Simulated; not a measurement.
InPt3C:
```yaml
crystal:
  lattice:
    - [4.19745, 0.00000, 0.00000]
    - [0.00000, 4.19745, 0.00000]
    - [0.00000, 0.00000, 4.19745]
  atoms:
    - { symbol: In, position: [0.00000, 0.00000, 0.00000] }
    - { symbol: Pt, position: [0.00000, 0.50000, 0.50000] }
    - { symbol: Pt, position: [0.50000, 0.00000, 0.50000] }
    - { symbol: Pt, position: [0.50000, 0.50000, 0.00000] }
    - { symbol: C, position: [0.50000, 0.50000, 0.50000] }
```

Relaxed with PBEsol. Special points in fractions of this cell's reciprocal vectors: Γ (0.000, 0.000, 0.000); X (0.000, 0.500, 0.000); M (0.500, 0.500, 0.000); R (0.500, 0.500, 0.500).

**Question.** List the band energies nearest the Fermi level at these points for PBEsol in a plane-wave PAW code.

**Answer.** In eV from the Fermi level; about four levels below and three above (degenerate sets whole), none deeper than 8.9 eV; points with the same levels are listed once.

| k | below | above |
|---|---|---|
| Γ | -1.03 -0.98 -0.98 -0.98 | 1.40 1.40 1.40 |
| X | -2.32 -0.97 -0.30 -0.30 | 1.12 2.95 3.57 |
| M | -2.34 -1.57 -0.51 -0.51 | 0.94 2.14 4.82 4.82 |
| R | -2.31 -2.31 -1.19 -1.19 -1.19 | 0.99 0.99 0.99 |

Space group Pm-3m (anti-perovskite). The start of the workflow was typed in or built on a structure type; neither database checked (COD, Materials Project) lists it. Its standing as an ambient phase is unchecked. The PBEsol relaxation kept the symmetry of its start. At this level the phase is dynamically unstable (imaginary phonons). No spin polarisation was allowed. Its formation energy is positive at this level, so it is also unstable against its elements. Spin–orbit coupling is left out wherever it is not named.

Potentials: the earlier of the program's two PAW sets. The files were generated under PBE; for other functionals the program regenerates the frozen cores, and for LDA and PBEsol the local potential too.
